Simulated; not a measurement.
A starting guess for Mg:

```yaml
crystal:
  lattice:
    - [3.20930, 0.00000, 0.00000]
    - [-1.60465, 2.77934, 0.00000]
    - [0.00000, 0.00000, 5.21060]
  atoms:
    - { symbol: Mg, position: [0.33333, 0.66667, 0.25000] }
    - { symbol: Mg, position: [0.66667, 0.33333, 0.75000] }
```

Problem. What pressure does PBEsol in a plane-wave PAW code find here?

Solution. -1.1 GPa.

Problem. Cell and atoms are relaxed under the start's symmetry. What changes?

Solution. The volume shrinks by 3.2 % and the energy changes by -3 meV/atom; space group P6_3/mmc. Structure at the end of this first relaxation, on a coarse k-mesh:
```yaml
crystal:
  lattice:
    - [3.19169, 0.00000, 0.00000]
    - [-1.59585, 2.76409, 0.00000]
    - [0.00000, 0.00000, 5.09943]
  atoms:
    - { symbol: Mg, position: [0.33333, 0.66667, 0.25000] }
    - { symbol: Mg, position: [0.66667, 0.33333, 0.75000] }
```

The PBEsol relaxation kept the symmetry of its start.

Potentials: the later of the program's two PAW sets.
